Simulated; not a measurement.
Input:

Input:
```yaml
crystal:
  lattice:
    - [5.4905502204, 0.0, 0.0]
    - [-2.7452751102, 4.7549559717, 0.0]
    - [0.0, 0.0, 4.3329039243]
  atoms:
    - { symbol: Tc, position: [0.8385089538, 0.1614910462, 0.75] }
    - { symbol: Tc, position: [0.1614910462, 0.8385089538, 0.25] }
    - { symbol: Tc, position: [0.6770179076, 0.8385089538, 0.25] }
    - { symbol: Tc, position: [0.3229820924, 0.1614910462, 0.75] }
    - { symbol: Tc, position: [0.8385089538, 0.6770179076, 0.75] }
    - { symbol: Tc, position: [0.1614910462, 0.3229820924, 0.25] }
    - { symbol: Ir, position: [0.6666666667, 0.3333333333, 0.25] }
    - { symbol: Ir, position: [0.3333333333, 0.6666666667, 0.75] }
kpoints:
  mp_grid: { grid: [9, 9, 10] }
hamiltonian:
  xc: r2scan
  pseudopotentials: { kind: paw }
scf:
  occupations: { method: gaussian, width: 0.1 }
relax:
  f_tol: 0.01
  max_steps: 60
  cell: { stress_tol: 0.015 }
output: { eigenvalues: true }
```

Output (shortened):

```
Pseudopotential: Tc, paw, valence charge 15
Pseudopotential: Ir, paw, valence charge 17
Functional definition: r2SCAN
Crystal: 8 atoms, lattice volume = 113.121 Å³
Basis set: ecut = 500 eV, 2877 PW (Γ), exchange–correlation on 180×180×128 points (64 copies of the dense FFT grid, shifted against one another)
Bands: 75, of which v1, the nominal top of the filled ones, is band 62 counted from 1 (61 counted from 0)
Symmetry: 24 space group operations
Space group: P63/mmc (ITA 194), of the structure as read, at distance tolerance 4.8e-5 Å
k-points: 72 of 810
SCF iter   1: F=—  HF=-56361.523167 eV  |F-HF|=—  |Δ(HF+E_count)|=         —  Δρ=1.21e-1  dr2=3.94e1  dr2_τ=2.02e0  ethr=3.10e-3  ⟨swp⟩=4.9  Hψ=16560  notcnv=0
preconditioner: auto → Kerker (q_TF=auto, 2.770 Å⁻¹)
SCF iter   2: F=—  HF=-56357.387183 eV  |F-HF|=—  |Δ(HF+E_count)|=    4.14e0  Δρ=5.80e-2  dr2=5.05e0  dr2_τ=4.17e0  ethr=3.10e-3  ⟨swp⟩=2.8  Hψ=11030  notcnv=0  defer=318
SCF iter   3: F=—  HF=-56357.180265 eV  |F-HF|=—  |Δ(HF+E_count)|=   2.07e-1  Δρ=2.42e-2  dr2=1.06e0  dr2_τ=5.70e-2  ethr=3.10e-3  ⟨swp⟩=2.0  Hψ=7360  notcnv=0  defer=347
SCF iter   4: F=—  HF=-56357.066213 eV  |F-HF|=—  |Δ(HF+E_count)|=   1.14e-1  Δρ=7.41e-3  dr2=1.98e-1  dr2_τ=1.06e-2  ethr=8.52e-4  ⟨swp⟩=2.1  Hψ=8607  notcnv=0  defer=409
SCF iter   5: F=—  HF=-56357.047850 eV  |F-HF|=—  |Δ(HF+E_count)|=   1.84e-2  Δρ=3.16e-3  dr2=1.83e-2  dr2_τ=3.88e-3  ethr=1.60e-4  ⟨swp⟩=2.0  Hψ=7138  notcnv=0  defer=409
SCF iter   6: F=—  HF=-56357.045973 eV  |F-HF|=—  |Δ(HF+E_count)|=   1.88e-3  Δρ=3.97e-4  dr2=1.90e-4  dr2_τ=5.24e-5  ethr=1.48e-5  ⟨swp⟩=1.8  Hψ=6672  notcnv=0  defer=409
SCF iter   7: F=—  HF=-56357.046057 eV  |F-HF|=—  |Δ(HF+E_count)|=   8.39e-5  Δρ=1.44e-4  dr2=2.66e-5  dr2_τ=1.92e-6  ethr=1.53e-7  ⟨swp⟩=2.0  Hψ=7169  notcnv=0  defer=409
SCF iter   8: F=—  HF=-56357.046075 eV  |F-HF|=—  |Δ(HF+E_count)|=   1.74e-5  Δρ=2.22e-5  dr2=4.61e-7  dr2_τ=6.01e-8  ethr=2.14e-8  ⟨swp⟩=2.0  Hψ=7475  notcnv=0  defer=409
SCF iter   9: F=-56357.046075 eV  HF=-56357.046075 eV  |F-HF|=1.34e-8  |Δ(HF+E_count)|=   4.89e-7  Δρ=4.90e-6  dr2=2.01e-8  dr2_τ=3.73e-9  ethr=8.06e-11  ⟨swp⟩=10.0  Hψ=22177  notcnv=0
SCF 1 converged in 9 iterations: F = -56357.046075 eV  dr2 = 2.01e-8
relax step   1: F+E_penalty+E_count = -56357.04607501 eV  Δ(F+E_penalty+E_count) = +0.000e0 eV  max|allowed force component| = 4.741e-2 eV/Å  Δτ_max = 0.0000 Å  P = -0.003 GPa  Ω = 113.121 Å³  (9 SCF iters, dr2 threshold 1.00e-7 eV, accepted)
Crystal: 8 atoms, lattice volume = 113.190 Å³
iter 1 solved again at ethr=1.27e-6 eV; its pass at ethr=3.10e-3 eV (dr2=1.58e-3 eV) is discarded
SCF iter   1: F=—  HF=-56357.042417 eV  |F-HF|=—  |Δ(HF+E_count)|=         —  Δρ=8.13e-4  dr2=1.40e-3  dr2_τ=1.82e-2  ethr=1.27e-6  ⟨swp⟩=1.8  Hψ=15791  notcnv=0
preconditioner: auto → Kerker (q_TF=auto, 2.770 Å⁻¹)
SCF iter   2: F=—  HF=-56357.046514 eV  |F-HF|=—  |Δ(HF+E_count)|=   4.10e-3  Δρ=3.78e-4  dr2=5.39e-4  dr2_τ=2.96e-5  ethr=1.13e-6  ⟨swp⟩=2.0  Hψ=9342  notcnv=0
SCF iter   3: F=—  HF=-56357.046482 eV  |F-HF|=—  |Δ(HF+E_count)|=   3.19e-5  Δρ=3.40e-4  dr2=2.28e-4  dr2_τ=6.78e-5  ethr=4.34e-7  ⟨swp⟩=2.0  Hψ=7303  notcnv=0
SCF iter   4: F=—  HF=-56357.046456 eV  |F-HF|=—  |Δ(HF+E_count)|=   2.66e-5  Δρ=9.58e-5  dr2=2.13e-5  dr2_τ=1.83e-6  ethr=1.84e-7  ⟨swp⟩=2.2  Hψ=7071  notcnv=0
SCF iter   5: F=—  HF=-56357.046447 eV  |F-HF|=—  |Δ(HF+E_count)|=   8.48e-6  Δρ=3.81e-5  dr2=9.21e-7  dr2_τ=7.74e-8  ethr=1.72e-8  ⟨swp⟩=2.0  Hψ=7537  notcnv=0
SCF iter   6: F=-56357.046447 eV  HF=-56357.046447 eV  |F-HF|=1.41e-8  |Δ(HF+E_count)|=   1.01e-7  Δρ=5.66e-6  dr2=2.59e-8  dr2_τ=3.95e-9  ethr=1.13e-10  ⟨swp⟩=2.9  Hψ=19254  notcnv=0
SCF 2 converged in 6 iterations: F = -56357.046447 eV  dr2 = 2.59e-8
relax step   2: F+E_penalty+E_count = -56357.04644721 eV  Δ(F+E_penalty+E_count) = -3.722e-4 eV  max|allowed force component| = 1.040e-3 eV/Å  Δτ_max = 0.0032 Å  P = -0.119 GPa  Ω = 113.190 Å³  energy of the carried Pulay correction = -4.163e-5 eV  (6 SCF …
Crystal: 8 atoms, lattice volume = 113.112 Å³
iter 1 solved again at ethr=2.64e-8 eV; its pass at ethr=3.10e-3 eV (dr2=3.27e-5 eV) is discarded
SCF iter   1: F=—  HF=-56357.046382 eV  |F-HF|=—  |Δ(HF+E_count)|=         —  Δρ=1.11e-4  dr2=3.14e-5  dr2_τ=1.64e-4  ethr=2.64e-8  ⟨swp⟩=2.0  Hψ=19935  notcnv=0
preconditioner: auto → Kerker (q_TF=auto, 2.770 Å⁻¹)
SCF iter   2: F=—  HF=-56357.046496 eV  |F-HF|=—  |Δ(HF+E_count)|=   1.14e-4  Δρ=4.96e-5  dr2=3.75e-6  dr2_τ=3.17e-6  ethr=2.53e-8  ⟨swp⟩=2.0  Hψ=9014  notcnv=0
SCF iter   3: F=—  HF=-56357.046496 eV  |F-HF|=—  |Δ(HF+E_count)|=   5.50e-8  Δρ=2.05e-5  dr2=1.03e-6  dr2_τ=4.97e-8  ethr=3.03e-9  ⟨swp⟩=1.7  Hψ=5638  notcnv=0
SCF iter   4: F=—  HF=-56357.046496 eV  |F-HF|=—  |Δ(HF+E_count)|=   5.63e-8  Δρ=8.90e-6  dr2=1.24e-7  dr2_τ=6.00e-8  ethr=8.34e-10  ⟨swp⟩=2.0  Hψ=7517  notcnv=0
SCF iter   5: F=-56357.046495 eV  HF=-56357.046496 eV  |F-HF|=9.37e-9  |Δ(HF+E_count)|=   1.76e-8  Δρ=4.20e-6  dr2=1.91e-8  dr2_τ=2.57e-9  ethr=5.09e-11  ⟨swp⟩=4.0  Hψ=16734  notcnv=0
SCF 3 converged in 5 iterations: F = -56357.046495 eV  dr2 = 1.91e-8
relax step   3: F+E_penalty+E_count = -56357.04649550 eV  Δ(F+E_penalty+E_count) = -4.829e-5 eV  max|allowed force component| = 2.718e-3 eV/Å  Δτ_max = 0.0000 Å  P = +0.118 GPa  Ω = 113.112 Å³  energy of the carried Pulay correction = +5.055e-6 eV  (5 SCF …
Crystal: 8 atoms, lattice volume = 113.150 Å³
iter 1 solved again at ethr=9.29e-9 eV; its pass at ethr=3.10e-3 eV (dr2=1.15e-5 eV) is discarded
SCF iter   1: F=—  HF=-56357.046457 eV  |F-HF|=—  |Δ(HF+E_count)|=         —  Δρ=5.77e-5  dr2=1.11e-5  dr2_τ=6.15e-5  ethr=9.29e-9  ⟨swp⟩=2.0  Hψ=19229  notcnv=0
preconditioner: auto → Kerker (q_TF=auto, 2.770 Å⁻¹)
SCF iter   2: F=—  HF=-56357.046488 eV  |F-HF|=—  |Δ(HF+E_count)|=   3.09e-5  Δρ=2.80e-5  dr2=1.74e-6  dr2_τ=6.24e-7  ethr=8.96e-9  ⟨swp⟩=2.9  Hψ=10516  notcnv=0
SCF iter   3: F=—  HF=-56357.046488 eV  |F-HF|=—  |Δ(HF+E_count)|=   9.20e-8  Δρ=1.45e-5  dr2=8.92e-7  dr2_τ=5.62e-8  ethr=1.41e-9  ⟨swp⟩=1.2  Hψ=5523  notcnv=0
SCF iter   4: F=-56357.046488 eV  HF=-56357.046488 eV  |F-HF|=1.47e-8  |Δ(HF+E_count)|=   1.29e-7  Δρ=4.65e-6  dr2=2.71e-8  dr2_τ=1.59e-8  ethr=3.73e-11  ⟨swp⟩=3.0  Hψ=20724  notcnv=0
SCF 4 converged in 4 iterations: F = -56357.046488 eV  dr2 = 2.71e-8
relax step   4: F+E_penalty+E_count = -56357.04648787 eV  Δ(F+E_penalty+E_count) = +7.626e-6 eV  max|allowed force component| = 1.218e-4 eV/Å  Δτ_max = 0.0001 Å  P = -0.001 GPa  Ω = 113.150 Å³  energy of the carried Pulay correction = -1.771e-5 eV  (4 SCF …
Crystal: 8 atoms, lattice volume = 113.150 Å³
iter 1 solved again at ethr=4.34e-8 eV; its pass at ethr=3.10e-3 eV (dr2=5.39e-5 eV) is discarded
SCF iter   1: F=—  HF=-56357.046511 eV  |F-HF|=—  |Δ(HF+E_count)|=         —  Δρ=5.07e-6  dr2=2.75e-8  dr2_τ=1.77e-8  ethr=4.34e-8  ⟨swp⟩=3.9  Hψ=31667  notcnv=0
preconditioner: auto → Kerker (q_TF=auto, 2.770 Å⁻¹)
SCF iter   2: F=—  HF=-56357.046512 eV  |F-HF|=—  |Δ(HF+E_count)|=   7.11e-7  Δρ=2.84e-6  dr2=1.45e-8  dr2_τ=1.72e-9  ethr=2.22e-11  ⟨swp⟩=2.8  Hψ=10327  notcnv=0
SCF iter   3: F=—  HF=-56357.046512 eV  |F-HF|=—  |Δ(HF+E_count)|=  8.44e-10  Δρ=1.50e-6  dr2=4.42e-9  dr2_τ=4.10e-10  ethr=1.17e-11  ⟨swp⟩=1.4  Hψ=5477  notcnv=0
SCF iter   4: F=—  HF=-56357.046512 eV  |F-HF|=—  |Δ(HF+E_count)|=  3.42e-10  Δρ=3.74e-7  dr2=4.00e-10  dr2_τ=2.34e-11  ethr=3.56e-12  ⟨swp⟩=2.0  Hψ=7333  notcnv=0
SCF iter   5: F=-56357.046512 eV  HF=-56357.046512 eV  |F-HF|=0.00e0  |Δ(HF+E_count)|=    0.00e0  Δρ=8.25e-8  dr2=6.13e-12  dr2_τ=4.93e-12  ethr=1.00e-12  ⟨swp⟩=5.0  Hψ=25307  notcnv=0
SCF 5 converged in 5 iterations: F = -56357.046512 eV  dr2 = 6.13e-12
relax step   5: F+E_penalty+E_count = -56357.04651178 eV  Δ(F+E_penalty+E_count) = -2.391e-5 eV  max|allowed force component| = 3.172e-5 eV/Å  Δτ_max = 0.0000 Å  P = -0.001 GPa  Ω = 113.150 Å³  stress off target by 1.25e-3 GPa  SCF on the basis re-selected at …
basis re-selected at this cell: Δ(F+E_penalty+E_count) = -2.391e-5 eV, ΔP = +0.000 GPa vs the last step
the relaxation is at rest under the 24 symmetry operations that the run kept from its start: a minimum is not shown …
SCF converged after 5 iterations
Stability not checked: this state was not tested for a lower state beside it, because too few of the mixer's solves of this state at the end of the SCF gave a …
Free energy (F): -56357.046512 eV
Harris-Foulkes:  -56357.046512 eV  (|F-HF|=0.00e0)
Internal energy: -56357.010982 eV  (E = F + TS)
E sigma→0 (E₀):  -56357.028747 eV
Entropy (-TS):   -0.035530 eV (-4.441 meV/atom)
Fermi energy:    23.237489 eV
--- Per-component energies (eV) ---
  E_band       = -565.098709
  E_kinetic    = 4986.690096
  E_local      = -9211.672544  (includes V_loc(G=0)·N_el)
  E_nonlocal   = 1855.542677
  E_hartree    = 2740.706085
  E_xc         = -1919.084961
  E_vxc        = -2661.864146  (∫ρ·V_xc dr)
  E_paw        = -38265.855582  (= ΣΔE_a)
  E_vpaw       = -1191.482997  (= ΣTr[D̂ρ^β])
  E_aug_tail   = -0.000217  (compensation charges beyond the density's cutoff)
  E_vtau       = 176.276414  (kinetic-family band-sum trace: ∫τ·v_τ [+ j·A + Jᵃ·Aᵃ] dr)
  E_ewald      = -16541.241499
  E_core_change = -2.095037  (= ΣΔE_core)
  E_smearing   = -0.035530  (= −TS)
  E_closure    = 0.000000  (closes the sum)
  Σ components = -56357.046512   (vs F -56357.046512, Δ=0.00e0)
  [band-id]    e_kinetic+e_local+e_nonlocal+2·e_hartree+e_vxc+e_vpaw+e_augmentation_tail+e_vtau = -565.098546   (vs E_band -565.098709, Δ=1.63e-4)
--- Forces (eV/Å), atoms counted from 1 ---
  atom   1  Tc     0.00002747    -0.00001586     0.00000000
  atom   2  Tc    -0.00002747     0.00001586     0.00000000
  atom   3  Tc     0.00002747     0.00001586     0.00000000
  atom   4  Tc    -0.00002747    -0.00001586     0.00000000
  atom   5  Tc     0.00000000     0.00003172     0.00000000
  atom   6  Tc     0.00000000    -0.00003172     0.00000000
  atom   7  Ir     0.00000000     0.00000000     0.00000000
  atom   8  Ir     0.00000000     0.00000000     0.00000000
  max |Σ_I F_I| component: 6.94e-18 eV/Å
--- Stress (GPa, compression-positive) ---
       -0.001251       0.000000       0.000000
        0.000000      -0.001251       0.000000
        0.000000       0.000000       0.000921
  P = ⅓ Tr σ = -0.0005 GPa (-0.005 kbar)
--- Band table (eV; the first three rows and the last of 72) ---
  k-point 0: bands = ["-70.9347", "-70.9343", "-45.7703", "-45.5930", "-45.5930", "-45.5464", "-45.4832", "-45.4832", "-27.2151", "-27.2151", "-27.2101", "-27.2041", "-27.2041", "-27.1998", "-17.5714", "-17.5432", "-17.2858", "-17.1725", "-17.1725", …
  k-point 1: bands = ["-70.9347", "-70.9343", "-45.7649", "-45.5903", "-45.5903", "-45.5520", "-45.4859", "-45.4859", "-27.2150", "-27.2150", "-27.2096", "-27.2045", "-27.2045", "-27.1999", "-17.5676", "-17.5416", "-17.2671", "-17.2663", "-17.2663", …
  k-point 2: bands = ["-70.9347", "-70.9344", "-45.7494", "-45.5825", "-45.5825", "-45.5682", "-45.4937", "-45.4937", "-27.2148", "-27.2148", "-27.2082", "-27.2058", "-27.2058", "-27.2002", "-17.5574", "-17.5364", "-17.3438", "-17.3438", "-17.2131", …
  k-point 71: bands = ["-70.9345", "-70.9345", "-45.6224", "-45.6224", "-45.5766", "-45.5766", "-45.5381", "-45.5381", "-27.2084", "-27.2084", "-27.2064", "-27.2064", "-27.2009", "-27.2009", "-17.3648", "-17.3648", "-17.3216", "-17.3216", "-17.3200", …
--- Relaxed structure (4 steps of the walk, 4 accepted, 1 SCFs on fresh bases) ---
  F+E_penalty+E_count = -56357.04651178 eV   max|allowed force component| = 3.172e-5 eV/Å   (the final SCF, on the basis selected at the relaxed cell)
  cell:  # Å, volume = 113.1500 Å³
    - [5.491441842889406, 0.0, 0.0]
    - [-2.745720921444703, 4.7557281393470605, 0.0]
    - [0.0, 0.0, 4.332623902110816]
  atoms:
    - { symbol: Tc, position: [0.838827861427184, 0.16117213857281595, 0.7500000000000001] }
    - { symbol: Tc, position: [0.16117213857281598, 0.8388278614271841, 0.25] }
    - { symbol: Tc, position: [0.6776557228543681, 0.8388278614271841, 0.25] }
    - { symbol: Tc, position: [0.32234427714563196, 0.16117213857281595, 0.7500000000000001] }
    - { symbol: Tc, position: [0.838827861427184, 0.6776557228543681, 0.7500000000000001] }
    - { symbol: Tc, position: [0.16117213857281595, 0.3223442771456319, 0.25] }
    - { symbol: Ir, position: [0.6666666666666667, 0.33333333333333337, 0.25] }
    - { symbol: Ir, position: [0.33333333333333337, 0.6666666666666669, 0.7500000000000001] }
```

Cost: very roughly 3 core-minutes on shared cores.

Space group P6_3/mmc. The workflow started from a Materials Project entry (that database holds measured and hypothetical structures alike); the Crystallography Open Database copy checked does not list it. With Tc and Ir taken as one species the structure is, but for small displacements, hexagonal close-packed: the same space-group type with a smaller repeating cell. So it may be an ordered model of a mixed-site phase. Its standing as an ambient phase is unchecked. Symmetry was held in the r²SCAN relaxation; whether a distortion lowers the energy is not shown. No spin polarisation was allowed. Scalar-relativistic: spin–orbit coupling is off unless named, which matters more the heavier the elements.

Potentials: the later of the program's two PAW sets.

The program is a plane-wave DFT code.
